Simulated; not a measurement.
GaN (rock salt, Fm-3m), a = b = c = 4.2169 Å, α = β = γ = 90.00°; the cell used has 2 atoms.

Relaxed with r²SCAN.

Problem. Decompose the optical modes at the zone centre into irreducible representations, and say which are infrared and Raman allowed.

Solution. Point group m-3m: Γ_opt = T1u. Infrared: T1u. Raman: none.

Problem. Assign frequencies (DFPT, DFT-r²SCAN with PAW potentials; without the LO–TO term).

Solution. T1u 251 cm⁻¹.

This is a known high-pressure phase of the composition, computed here at zero pressure and temperature. Symmetry was held in the r²SCAN relaxation; phonons on a q-mesh show no instability.

Potentials: the later of the program's two PAW sets.
